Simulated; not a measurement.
**Which magnetic order does MnSe (Fm-3m) prefer in this cell?**

The source of the geometry is a structure as deposited in COD (the entry's cell lengths or inner coordinates differ somewhat from later room-temperature determinations), repeated to hold the magnetic orders; atoms and cell stay fixed.

Settings: PBE, 10×10×10 k mesh, Fermi–Dirac smearing of 0.03 eV. PAW means the program on its default frozen-core files; LAPW is all-electron LAPW. Site moments are integrated in spheres about the atoms, whose radii differ between the methods.

Input of the first run:

```yaml
crystal:
  lattice:
    - [0.0, 2.72, 2.72]
    - [-2.72, 2.72, 0.0]
    - [-2.72, -2.72, 5.44]
  atoms:
    - { symbol: Mn, position: [0.0, 0.0, 0.0], spin: 4.0 }
    - { symbol: Mn, position: [0.0, 0.5, 0.5], spin: 4.0 }
    - { symbol: Se, position: [0.5, 0.25, 0.75] }
    - { symbol: Se, position: [0.5, 0.75, 0.25] }
magnetization:
  spin_polarized: true
kpoints:
  mp_grid: { grid: [10, 10, 10] }
scf:
  occupations: { method: fermi_dirac, width: 0.03 }
  lower_state_search: "off"
hamiltonian:
  xc: pbe
  pseudopotentials: { kind: paw }
output:
  forces: true
  stress: true
  eigenvalues: true
  populations: true
```

Command: `dft run input.yaml --threads 2 --pin off --max-ram 6144MiB --backend cpu --events-out ev --progress --plain --runs-dir out`

The input for «start Mn1↑ Mn2↓» by LAPW differs from it in these lines, output keys apart:

```diff
-    - { symbol: Mn, position: [0.0, 0.5, 0.5], spin: 4.0 }
+    - { symbol: Mn, position: [0.0, 0.5, 0.5], spin: -4.0 }
-  pseudopotentials: { kind: paw }
+  pseudopotentials: { kind: all_electron, lapw: { basis_error: 0.0005 } }
```

Energies count from the run that starts all moments parallel. Patterns list the atoms that start with 0.5 μB or more.

```csv
start,ΔF PAW (meV/atom),ΔF LAPW (meV/atom),"largest moment, PAW (μB)","M, PAW (μB/cell)","order at the end, PAW","P, PAW (GPa)"
"Mn1↑, Mn2↑",0.0,0.0,?,9.44,kept,-1.3
"Mn1↑, Mn2↓",-61.5,-61.7,?,0.00,kept,-1.5
no spin polarisation,+1123.0,–,0.00,0.00,–,-18.1
```

Give the missing entry: row "Mn1↑, Mn2↓", column "largest moment, PAW (μB)".

4.20.

What belongs in the row "Mn1↑, Mn2↑", column "largest moment, PAW (μB)"?

4.27.

Map the PAW energies of the orders that kept their pattern on E = −Σ J s_i s_j over ordered pairs, with couplings only between Mn atoms 3.85 Å apart. What J follows?

Per Mn atom, ΔE = Σ J·(n_parallel state − n_order), where n is the mean of Σ s_i s_j over a shell: Mn1↑, Mn2↓ has ΔE = -122.9 meV and Δn = 12.0. This gives J(3.85 Å) = -10.25 meV, which fits exactly since there are as many orders as couplings. All other shells are lumped into these numbers, so they are effective couplings.

The lowest of these ends as follows. Site moments (μB): Mn1 4.20, Mn2 -4.20, Se3 0.00, Se4 0.00. Cell moment 0.00 μB. Orders of other supercells weren't tried and can lie lower.

The runs typed with the search for lower states off end where their start leads. None of this fixes the real material's magnetic order: only patterns that fit the cell were computed, at zero temperature, with a functional that can overstate moments.

Timing: 5 timed runs behind this (inputs of 4 atoms) needed 2.6 to 69 s of wall time each (median 13 s), on 2 threads of AMD EPYC 9R45 (Zen 5). The hosts were shared, and the program was a development build.
